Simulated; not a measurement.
Data:

PtW:
```
PtW
1.0
    0.00000     2.60079     2.60079
    2.60079     0.00000     2.60079
    2.60079     2.60079     0.00000
Pt W
1 1
Direct
  0.00000   0.00000   0.00000
  0.50000   0.50000   0.50000
```

This is the PBEsol-relaxed structure.

Problem. All from PBEsol in a plane-wave PAW code, unless another level is named. Estimate the density of states at the Fermi level.

Solution. 1.3 states/eV per atom (mean over ±0.08 eV).

Problem. Next, the formation energy from the elements (no fitted shifts)?

Solution. 0.92 eV/atom.

Problem. Predict the gap with spin–orbit coupling.

Solution. none (metallic).

Space group Fm-3m (rock salt). The start of the workflow was typed in or built on a structure type; neither database checked (COD, Materials Project) lists it. Whether it is the stable phase at ambient conditions was not checked. The PBEsol relaxation kept the symmetry of its start; of distortions, only those at the zone centre were tested. No spin polarisation was allowed. Its formation energy is positive at this level, so the cell may be metastable or incomplete. The references are the lowest solids computed at this level, not always the standard phases. Spin–orbit coupling is left out wherever it is not named.

Potentials: the earlier of the program's two PAW sets. The files were generated under PBE; for other functionals the program regenerates the frozen cores, and for LDA and PBEsol the local potential too.
